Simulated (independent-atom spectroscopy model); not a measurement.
## X-ray reflectivity of Nb₂O₅ / Si

Simulated: specular X-ray reflectivity by Parratt recursion with Névot-Croce roughness and Henke factors; no beam divergence or background; θ is the grazing angle of incidence, not 2θ. Photon energy 8047.8 eV; layers from the top.

```csv
layer,density (g/cm³),thickness (nm),roughness of its top (nm)
Nb₂O₅,4.2,5.16,0.78
Si,2.33,substrate,0.47
```

(θ (°), log₁₀ R): (0.100, -0.01), (0.150, -0.03), (0.200, -0.05), (0.250, -0.52), (0.300, -0.87), (0.350, -1.13), (0.400, -1.36), (0.450, -1.58), (0.500, -1.80), (0.550, -2.03), (0.600, -2.28), (0.650, -2.54), (0.700, -2.82), (0.750, -3.14), (0.800, -3.50), (0.850, -3.90), (0.900, -4.23), (0.950, -4.30), (1.000, -4.19), (1.050, -4.09), (1.100, -4.04), (1.150, -4.03), (1.200, -4.06), (1.250, -4.12), (1.300, -4.22), (1.350, -4.34), (1.400, -4.49), (1.450, -4.68), (1.500, -4.90), (1.550, -5.18), (1.600, -5.52), (1.650, -5.99), (1.700, -6.69), (1.750, -7.03), (1.800, -6.49), (1.850, -6.18), (1.900, -6.03), (1.950, -5.96), (2.000, -5.94), (2.050, -5.96)

The reflectivity stays below one half from 0.25° on. Away from its ends the grid shows 2 minima deeper than 0.02 in log₁₀ R, and log₁₀ R is -6.0 at 2.05°.
